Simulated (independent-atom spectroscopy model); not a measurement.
Simulated for a thin foil from relativistic binary-encounter-Bethe cross sections with tabulated yields, Coster-Kronig feeding and branching; no absorption or detector response. Only a fixed set of main lines is modelled (Kα, Kβ; from Sc Lℓ, Lη, Lα, Lβ1-4,6,15, Lγ1-3; from Gd Mα and Mβ, which are rough), and Siegbahn partners within 80 eV are merged at their weighted mean. Lines under 0.5 % are left out. Conditions: 300 keV beam, spectrum up to 20 keV.

Q: Which composition gives this spectrum?

```tsv
energy (keV)	relative intensity
1.792	3.8
1.876	1.3
1.902	3.8
1.996	1.1
2.010	82.2
2.042	97.0
2.124	40.1
2.136	3.7
2.166	100.0
2.171	0.61
2.196	6.4
2.219	1.2
2.257	35.9
2.312	0.64
2.329	8.2
2.367	2.4
2.462	0.89
2.503	0.93
2.664	1.2
15.691	18.8
15.775	35.9
16.521	17.8
16.615	33.9
17.662	8.9
17.969	1.3
18.617	8.6
18.952	1.3
```

In this model the signal per atom, relative to the largest, is 0.970 for the peak at 2.042, 1.00 for the peak at 2.166, 0.822 for the peak at 2.010.

A. Zr₂NbP
B. Zr₂NbP₃
C. Zr₂NbP₂
D. ZrNbP

A: D. Assignments: 1.792 Zr Lℓ, 1.876 Zr Lη, 1.902 Nb Lℓ, 1.996 Nb Lη, 2.010 P Kα1,2, 2.042 Zr Lα1,2, 2.124 Zr Lβ1, 2.136 P Kβ1,3, 2.166 Nb Lα1,2, 2.171 Zr Lβ6, 2.196 Zr Lβ3,4, 2.219 Zr Lβ2,15, 2.257 Nb Lβ1, 2.312 Nb Lβ6, 2.329 Nb Lβ3,4, 2.367 Nb Lβ2,15, 2.462 Nb Lγ1, 2.503 Zr Lγ2,3, 2.664 Nb Lγ2,3, 15.691 Zr Kα2, 15.775 Zr Kα1, 16.521 Nb Kα2, 16.615 Nb Kα1, 17.662 Zr Kβ1,3, 17.969 Zr Kβ2, 18.617 Nb Kβ1,3, 18.952 Nb Kβ2. Intensity over signal per atom gives Zr 97.0/0.970 ≈ 100, Nb 100.0/1.00 ≈ 100, P 82.2/0.822 ≈ 100, in the ratio 1 : 1 : 1.
